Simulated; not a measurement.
A run. Input:

Input:
```yaml
crystal:
  lattice:
    - [2.8757262555, 0.0, 0.0]
    - [0.0001980833, 1.1175558546, 5.7897088366]
    - [-1.4369710489, -5.5975023498, 0.0]
  atoms:
    - { symbol: B, position: [0.3562977516, 0.4126297732, 0.3802947199] }
    - { symbol: B, position: [0.1233818966, 0.9882607262, 0.9137463168] }
    - { symbol: B, position: [0.7072182977, 0.0190411929, 0.0814423756] }
    - { symbol: B, position: [0.4893415701, 0.6171018871, 0.6461039796] }
    - { symbol: B, position: [0.2323026656, 0.8170915658, 0.1311123282] }
    - { symbol: B, position: [0.8392341893, 0.244854614, 0.3458965525] }
    - { symbol: B, position: [0.2190948044, 0.2558834152, 0.1043916142] }
    - { symbol: B, position: [0.20351373, 0.5314141518, 0.0753197184] }
    - { symbol: B, position: [0.8515419713, 0.9501050918, 0.3705235638] }
    - { symbol: B, position: [0.9790759699, 0.8318987874, 0.6255975899] }
    - { symbol: B, position: [0.6290337485, 0.5554685367, 0.9261841929] }
    - { symbol: B, position: [0.377023405, 0.7602402578, 0.4215170482] }
kpoints:
  mp_grid: { grid: [15, 7, 8] }
basis: { xc_grid: 2 }
hamiltonian:
  xc: pbesol
  pseudopotentials: { kind: paw }
scf:
  occupations: { method: gaussian, width: 0.05 }
relax:
  f_tol: 0.002
  max_steps: 60
  cell: { stress_tol: 0.03 }
output: { eigenvalues: true }
```

Output (shortened):

```
Pseudopotential: B, paw, valence charge 3
Functional definition: PBEsol
Crystal: 12 atoms, lattice volume = 93.196 Å³
Basis set: ecut = 420 eV, 1821 PW (Γ), exchange–correlation on 40×80×80 points (8 copies of the dense FFT grid, shifted against one another)
Bands: 30, of which v1, the nominal top of the filled ones, is band 18 counted from 1 (17 counted from 0)
Symmetry: 1 space group operations
Space group: P1 (ITA 1), of the structure as read, at distance tolerance 4.5e-5 Å
k-points: 421 of 840 (time reversal used)
SCF 1 converged in 7 iterations: F = -1828.362636 eV  dr2 = 9.98e-9
relax step   1: F+E_penalty+E_count = -1828.36263600 eV  Δ(F+E_penalty+E_count) = +0.000e0 eV  max|allowed force component| = 4.067e-2 eV/Å  Δτ_max = 0.0000 Å  P = -0.009 GPa  Ω = 93.196 Å³  (7 SCF iters, dr2 threshold 1.00e-7 eV, accepted)
Crystal: 12 atoms, lattice volume = 93.197 Å³
SCF 2 converged in 4 iterations: F = -1828.362796 eV  dr2 = 2.70e-8
relax step   2: F+E_penalty+E_count = -1828.36279588 eV  Δ(F+E_penalty+E_count) = -1.599e-4 eV  max|allowed force component| = 3.101e-2 eV/Å  Δτ_max = 0.0010 Å  P = -0.006 GPa  Ω = 93.197 Å³  energy of the carried Pulay correction = -6.907e-7 eV  (4 SCF …
Crystal: 12 atoms, lattice volume = 93.201 Å³
SCF 3 converged in 4 iterations: F = -1828.362874 eV  dr2 = 4.98e-8
relax step   3: F+E_penalty+E_count = -1828.36287369 eV  Δ(F+E_penalty+E_count) = -7.781e-5 eV  max|allowed force component| = 1.471e-2 eV/Å  Δτ_max = 0.0012 Å  P = -0.007 GPa  Ω = 93.201 Å³  energy of the carried Pulay correction = -9.322e-6 eV  (4 SCF …
Crystal: 12 atoms, lattice volume = 93.197 Å³
SCF 4 converged in 5 iterations: F = -1828.362914 eV  dr2 = 1.72e-9
relax step   4: F+E_penalty+E_count = -1828.36291418 eV  Δ(F+E_penalty+E_count) = -4.049e-5 eV  max|allowed force component| = 7.175e-3 eV/Å  Δτ_max = 0.0012 Å  P = -0.001 GPa  Ω = 93.197 Å³  energy of the carried Pulay correction = -1.859e-6 eV  (5 SCF …
Crystal: 12 atoms, lattice volume = 93.196 Å³
SCF 5 converged in 5 iterations: F = -1828.362927 eV  dr2 = 9.17e-10
relax step   5: F+E_penalty+E_count = -1828.36292676 eV  Δ(F+E_penalty+E_count) = -1.258e-5 eV  max|allowed force component| = 4.043e-3 eV/Å  Δτ_max = 0.0007 Å  P = +0.001 GPa  Ω = 93.196 Å³  energy of the carried Pulay correction = +3.572e-7 eV  (5 SCF …
Crystal: 12 atoms, lattice volume = 93.189 Å³
SCF 6 converged in 5 iterations: F = -1828.362921 eV  dr2 = 7.37e-10
relax step   6: F+E_penalty+E_count = -1828.36292128 eV  Δ(F+E_penalty+E_count) = +5.481e-6 eV  max|allowed force component| = 8.025e-3 eV/Å  Δτ_max = 0.0019 Å  P = +0.002 GPa  Ω = 93.189 Å³  energy of the carried Pulay correction = +1.376e-5 eV  (5 SCF …
Crystal: 12 atoms, lattice volume = 93.198 Å³
SCF 7 converged in 6 iterations: F = -1828.362926 eV  dr2 = 2.58e-11
relax step   7: F+E_penalty+E_count = -1828.36292582 eV  Δ(F+E_penalty+E_count) = +9.314e-7 eV  max|allowed force component| = 6.502e-3 eV/Å  Δτ_max = 0.0005 Å  P = -0.006 GPa  Ω = 93.198 Å³  energy of the carried Pulay correction = -2.482e-6 eV  (6 SCF iters, accepted)
Crystal: 12 atoms, lattice volume = 93.190 Å³
SCF 8 converged in 4 iterations: F = -1828.362942 eV  dr2 = 1.89e-9
relax step   8: F+E_penalty+E_count = -1828.36294178 eV  Δ(F+E_penalty+E_count) = -1.596e-5 eV  max|allowed force component| = 1.753e-3 eV/Å  Δτ_max = 0.0003 Å  P = +0.004 GPa  Ω = 93.190 Å³  energy of the carried Pulay correction = +1.137e-5 eV  (4 SCF …
Crystal: 12 atoms, lattice volume = 93.190 Å³
SCF 9 converged in 5 iterations: F = -1828.362942 eV  dr2 = 2.18e-11
relax step   9: F+E_penalty+E_count = -1828.36294189 eV  Δ(F+E_penalty+E_count) = -1.129e-7 eV  max|allowed force component| = 1.763e-3 eV/Å  Δτ_max = 0.0000 Å  P = +0.004 GPa  Ω = 93.190 Å³  stress off target by 2.48e-2 GPa  SCF on the basis re-selected at …
SCF converged after 5 iterations
Stability not checked: this state was not tested for a lower state beside it, because too few of the mixer's solves of this state at the end of the SCF gave a …
Free energy (F): -1828.362942 eV
Harris-Foulkes:  -1828.362942 eV  (|F-HF|=1.86e-11)
Internal energy: -1828.360972 eV  (E = F + TS)
E sigma→0 (E₀):  -1828.361957 eV
Entropy (-TS):   -0.001970 eV (-0.164 meV/atom)
Fermi energy:    8.181996 eV
--- Per-component energies (eV) ---
  E_band       = 62.305244
  E_kinetic    = 589.350787
  E_local      = -496.167450  (includes V_loc(G=0)·N_el)
  E_nonlocal   = 139.735652
  E_hartree    = 159.853054
  E_xc         = -384.364493
  E_vxc        = -457.777482  (∫ρ·V_xc dr)
  E_paw        = -905.812221  (= ΣΔE_a)
  E_vpaw       = -32.542341  (= ΣTr[D̂ρ^β])
  E_aug_tail   = -0.000037  (compensation charges beyond the density's cutoff)
  E_ewald      = -931.132794
  E_core_change = 0.176531  (= ΣΔE_core)
  E_smearing   = -0.001970  (= −TS)
  E_closure    = 0.000000  (closes the sum)
  Σ components = -1828.362942   (vs F -1828.362942, Δ=0.00e0)
--- Forces (eV/Å), atoms counted from 1 ---
  atom   1  B     -0.00012685     0.00106922    -0.00008557
  atom   2  B     -0.00007441    -0.00038819     0.00026170
  atom   3  B      0.00021746    -0.00086940     0.00055127
  atom   4  B     -0.00001551     0.00101224     0.00075907
  atom   5  B     -0.00069054     0.00019444     0.00037469
  atom   6  B     -0.00018409    -0.00031629    -0.00091409
  atom   7  B      0.00055065     0.00095479    -0.00078388
  atom   8  B     -0.00009088    -0.00176268     0.00018313
  atom   9  B     -0.00011191    -0.00034241    -0.00016465
  atom  10  B      0.00022756     0.00083014    -0.00016217
  atom  11  B      0.00024865    -0.00000465     0.00038177
  atom  12  B      0.00004997    -0.00037472    -0.00040084
  max |Σ_I F_I| component: 2.49e-6 eV/Å
--- Stress (GPa, compression-positive) ---
       -0.009403       0.001774      -0.001043
        0.001774       0.021902      -0.008199
       -0.001043      -0.008199       0.000628
  P = ⅓ Tr σ = 0.0044 GPa (0.044 kbar)
--- Band table (eV; the first three rows and the last of 421) ---
  k-point 0: bands = ["-7.8142", "-5.1066", "-4.1223", "-3.1077", "-2.6530", "-0.0568", "0.5830", "2.1880", "3.3437", "3.9156", "3.9600", "4.8833", "5.4799", "5.7683", "7.3755", "7.6824", "8.1653", "9.4467", "10.7877", "11.1902", "11.7741", "11.8610", …
  k-point 1: bands = ["-7.7876", "-5.1774", "-4.1289", "-3.3834", "-2.2321", "-0.1753", "0.6656", "2.1393", "3.5750", "3.8672", "4.0011", "4.6782", "5.4292", "5.8684", "7.3912", "7.6821", "7.9324", "9.4102", "10.7592", "11.0424", "11.6092", "12.0001", …
  k-point 2: bands = ["-7.7180", "-5.3606", "-4.1705", "-3.5763", "-1.6976", "-0.2613", "0.6598", "2.3446", "3.6817", "3.7643", "3.9163", "4.4687", "5.5145", "6.0992", "7.3591", "7.4210", "7.7084", "9.1812", "10.6665", "10.6863", "11.5140", "12.1738", …
  k-point 420: bands = ["-4.8287", "-3.5763", "-2.8156", "-1.7989", "-1.3677", "-0.6235", "-0.0249", "0.3078", "1.5140", "2.2752", "2.6771", "3.4892", "3.7970", "4.3939", "5.0741", "5.5802", "5.7671", "6.3109", "7.4447", "9.8776", "11.2337", "12.0583", …
--- Relaxed structure (8 steps of the walk, 7 accepted, 1 SCFs on fresh bases) ---
  F+E_penalty+E_count = -1828.36294189 eV   max|allowed force component| = 1.763e-3 eV/Å   (the final SCF, on the basis selected at the relaxed cell)
  cell:  # Å, volume = 93.1904 Å³
    - [2.874087751713124, 0.00036315757245441907, -0.0002354655577489752]
    - [-0.00013496394591947398, 1.116803944472822, 5.791862788965957]
    - [-1.4368591790238332, -5.5982769004692345, 0.000959112035902243]
  atoms:
    - { symbol: B, position: [0.35628487909396117, 0.4131923134928707, 0.3799370412517509] }
    - { symbol: B, position: [0.12324575788884869, 0.9881140735213664, 0.913653839875487] }
    - { symbol: B, position: [0.7073569943007677, 0.01912428954928038, 0.08170973721858912] }
    - { symbol: B, position: [0.48936732681433603, 0.61701217226358, 0.6462275793807966] }
    - { symbol: B, position: [0.23246713170118127, 0.8170057844200251, 0.13096860462674953] }
    - { symbol: B, position: [0.8390311079608732, 0.24477638039247457, 0.3453779697990729] }
    - { symbol: B, position: [0.21906217706217068, 0.25590055338115164, 0.10487392616466232] }
    - { symbol: B, position: [0.20367132962928902, 0.5314284052991303, 0.07533928244954435] }
    - { symbol: B, position: [0.8514553264674966, 0.9502651864180268, 0.37077918185352804] }
    - { symbol: B, position: [0.97913570518999, 0.8319036461981221, 0.6256478175782567] }
    - { symbol: B, position: [0.6291859234517421, 0.5555127779296148, 0.9263216094388103] }
    - { symbol: B, position: [0.37679634043934374, 0.7597544170343558, 0.42129341036275175] }
```

Cost: roughly 12 core-minutes on shared cores.

Space group Cm. The first step of the workflow began from a Materials Project structure, measured or hypothetical; the Crystallography Open Database copy checked does not list it. It is not the phase usual at ambient conditions (space group No. 166). The PBEsol relaxation started close to Cm but ran in P1, so no symmetry was imposed on the atoms or the cell; whether a larger distortion, or one that needs a larger cell, lowers the energy is not shown. Point labels and valley counts follow the cell and symmetry of the run, lower than the named group.

Potentials: the later of the program's two PAW sets.

The program is a plane-wave DFT code.
